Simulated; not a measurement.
A starting guess for InGaSbAs:

```xyz
4
Lattice="4.2971 0.0000 0.0000 0.0000 4.2971 0.0000 0.0000 0.0000 6.0770" Properties=species:S:1:pos:R:3 pbc="T T T"
In     0.0000     0.0000     0.0000
As     2.1485     0.0000     1.5102
Ga     2.1485     2.1485     3.0295
Sb     0.0000     2.1485     4.5578
```

Task: What pressure and largest force component does the unnamed program at the PBEsol level (PAW) find here?

Result: 1.8 GPa and 1.49 eV/Å.

Task: Cell and atoms are relaxed under the start's symmetry. What changes?

Result: The volume grows by 1.2 % and the energy changes by -67 meV/atom; space group Pmm2. Structure at the end of this first relaxation, on a coarse k-mesh:
```xyz
4
Lattice="4.3273 0.0000 0.0000 0.0000 4.2853 0.0000 0.0000 0.0000 6.1213" Properties=species:S:1:pos:R:3 pbc="T T T"
In     0.0000     0.0000     0.1105
As     2.1636     0.0000     1.6294
Ga     2.1636     2.1427     2.9595
Sb     0.0000     2.1427     4.4644
```

The start of the workflow was typed in or built on a structure type; neither database checked (COD, Materials Project) lists it. Whether it is the stable phase at ambient conditions was not checked. The cell was relaxed with PBEsol under the symmetry of its start; whether a distortion lowers the energy is not shown. Scalar-relativistic: spin–orbit coupling is off unless named, which matters more the heavier the elements.

Potentials: the later of the program's two PAW sets.
